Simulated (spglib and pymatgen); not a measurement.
Space group P6₃/mmc (No. 194); a = b = 4.154 Å, c = 5.788 Å, α = β = 90.00°, γ = 120.00°

```csv
atom,site,symmetry,x,y,z
Mn,2a,-3m.,0.0000,0.0000,0.0000
Sb,2c,-6m2,0.3333,0.6667,0.2500
```

Q: Which reflections appear in the electron diffraction pattern down [1 -1 0]?

A: one of each Friedel pair, out to 0.96 1/Å (kinematic intensities, thin crystal, no double diffraction; above 0.5 % of the strongest):

```csv
hkl,g (1/Å),d (Å),I (%)
002,0.346,2.894,11
110,0.481,2.077,100
112,0.593,1.687,4.4
1 1 -2,0.593,1.687,4.4
004,0.691,1.447,48
114,0.842,1.187,31
1 1 -4,0.842,1.187,31
220,0.963,1.038,22
```

The structure is the DFT-relaxed one (GGA, GGA+U or r2SCAN) of Materials Project entry mp-786. Analysis: spglib and pymatgen, 0.01 Å.
